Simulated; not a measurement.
# LiMg14GaO16: ²⁵Mg nuclear quadrupole resonance

Cell: a Materials Project structure (computed, not necessarily an observed phase).

Space group Pmmm (No. 47); a = 4.2496, b = 8.4958, c = 8.5009 Å.

```
site  Wyckoff  site symmetry       x       y       z
  Li       1a            mmm  0.0000  0.0000  0.0000
 Mg2       1c            mmm  0.0000  0.0000  0.5000
 Mg3       1g            mmm  0.0000  0.5000  0.5000
 Mg4       2o            m2m  0.5000  0.7592  0.0000
 Mg6       2p            m2m  0.5000  0.7524  0.5000
 Mg8       2s            mm2  0.5000  0.0000  0.7554
 Mg9       2t            mm2  0.5000  0.5000  0.7484
Mg12       4u            m..  0.0000  0.7562  0.7507
  Ga       1e            mmm  0.0000  0.5000  0.0000
 O17       2q            mm2  0.0000  0.0000  0.7448
 O18       2r            mm2  0.0000  0.5000  0.7567
 O21       4v            m..  0.5000  0.7480  0.7506
 O25       1b            mmm  0.5000  0.0000  0.0000
 O26       1f            mmm  0.5000  0.5000  0.0000
 O27       1d            mmm  0.5000  0.0000  0.5000
 O28       1h            mmm  0.5000  0.5000  0.5000
 O29       2m            m2m  0.0000  0.7310  0.0000
 O31       2n            m2m  0.0000  0.7461  0.5000
```

One atom of each set is listed.

Level of theory: DFT, r2SCAN, plane waves and PAW, scalar-relativistic, 500 eV cutoff, Γ-centred 5×3×3 k-points, Fermi–Dirac smearing 0.02 eV.

²⁵Mg: I = 5/2, Q = 199.4 mb (year-2017 value). Static lattice, zero field.

Question: At which frequencies do the ²⁵Mg NQR lines lie?

Answer: For I = 5/2 and η = 0 the lines are 3|C_Q|/20 and twice that; η pulls their ratio below 2. At large η the states mix, and weaker lines appear at sums of the main ones; lines under 5 % of the strongest are left out.

```
site  atoms  V_zz (10²¹ V/m²)  C_Q (MHz)     η  line frequencies (MHz)
 Mg2      1             -1.06      -5.10  0.76        1.14, 1.40, 2.55
 Mg3      1              1.35       6.49  0.62              1.32, 1.83
 Mg4      2              0.44       2.14  0.46            0.389, 0.619
 Mg6      2             0.089      0.429  0.86     0.103, 0.116, 0.219
 Mg8      2              0.49       2.36  0.23            0.375, 0.702
 Mg9      2             -0.51      -2.47  0.18            0.382, 0.735
Mg12      4              0.26       1.27  0.64            0.262, 0.356
```

At this cell the r2SCAN pressure is -6 GPa, so with r2SCAN the cell would shrink if it were relaxed. The entry's cell may itself be off. The largest force is 0.3 eV/Å, so the atoms aren't at the calculated equilibrium and relaxing them would move these values.

Hardware: 1 thread of Arm Neoverse V2 (aarch64; 8 cores open to the job, memory cap 2.5 GiB, no GPU), a shared host with a load of 0.6 a core. Wall time 1.8 min, CPU time 1.8 min, peak memory 1.4 GiB.
